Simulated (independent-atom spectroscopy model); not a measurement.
## X-ray reflectivity of Zr / SiC

Calculated: specular X-ray reflectivity by Parratt recursion with Névot-Croce roughness and Henke factors; no beam divergence or background; θ is the grazing angle of incidence, not 2θ. Photon energy 8047.8 eV; layers from the top.

```
layer  density (g/cm³)  thickness (nm)  roughness of its top (nm)
   Zr             5.61            7.21                       0.98
  SiC             3.21       substrate                       0.69
```

```csv
θ (°),log₁₀ R
0.1,-0.02
0.15,-0.03
0.2,-0.04
0.25,-0.08
0.3,-0.46
0.35,-0.74
0.4,-1.03
0.45,-1.33
0.5,-1.67
0.55,-2.05
0.6,-2.48
0.65,-2.96
0.7,-3.33
0.75,-3.36
0.8,-3.28
0.85,-3.26
0.9,-3.30
0.95,-3.40
1,-3.55
1.05,-3.77
1.1,-4.05
1.15,-4.42
1.2,-4.94
1.25,-5.73
1.3,-5.93
1.35,-5.43
1.4,-5.21
1.45,-5.15
1.5,-5.17
1.55,-5.27
1.6,-5.43
1.65,-5.65
1.7,-5.93
1.75,-6.30
1.8,-6.77
1.85,-7.22
1.9,-7.24
1.95,-7.06
2,-6.96
2.05,-6.95
2.1,-7.00
2.15,-7.11
2.2,-7.26
2.25,-7.45
2.3,-7.67
2.35,-7.90
2.4,-8.11
2.45,-8.29
2.5,-8.41
2.55,-8.50
2.6,-8.59
2.65,-8.69
2.7,-8.81
2.75,-8.94
```

The reflectivity stays below one half from 0.3° on. Away from its ends the grid shows 3 minima deeper than 0.02 in log₁₀ R, and log₁₀ R is -8.9 at 2.75°.
